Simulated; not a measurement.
RbCNO:
Space group Ima2 (No. 46); a = 7.3861 Å, b = 6.2433 Å, c = 6.3071 Å, α = β = γ = 90.00°

```
atom  site  symmetry       x       y       z
----  ----  --------  ------  ------  ------
Rb      4a       ..2  0.0000  0.0000  0.2483
C       4b       m..  0.2500  0.5013  0.2514
N       4b       m..  0.2500  0.6337  0.3865
O       4b       m..  0.2500  0.3643  0.1137
```
(The calculation used a cell of 8 atoms; values per cell refer to that cell.)

Relaxed at zero pressure with plane-wave PAW r²SCAN.

Problem. The volume is raised by 3 % and shape and atoms relax at that volume. What pressure results, and how do the axes share the change?

Solution. -0.6 GPa; a 1.4 %, b 0.8 %, c 0.8 %; the energy rises by 1 meV/atom.

Problem. The gap sampled on the k-mesh is 5.22 eV before. And after?

Solution. 5.13 eV.

Problem. Give the new structure.

Solution. 
Space group Ima2 (No. 46); a = 7.4869 Å, b = 6.2928 Å, c = 6.3584 Å, α = β = γ = 90.00°

```csv
atom,site,symmetry,x,y,z
Rb,4a,..2,0.0000,0.0000,0.2474
C,4b,m..,0.2500,0.5016,0.2517
N,4b,m..,0.2500,0.6332,0.3857
O,4b,m..,0.2500,0.3656,0.1151
```

The phase is kept; no other phase was compared at this pressure.

The workflow started from a Materials Project entry (that database holds measured and hypothetical structures alike); the Crystallography Open Database copy checked does not list it. With N and O taken as one species the cell has the higher symmetry I4/mcm, so it may be an ordered model of a mixed-site phase. Whether it is the stable phase at ambient conditions was not checked. Symmetry was held in the r²SCAN relaxation; its stability against distortions is not shown here. Scalar-relativistic: spin–orbit coupling is off unless named, which matters more the heavier the elements.

Potentials: the later of the program's two PAW sets.
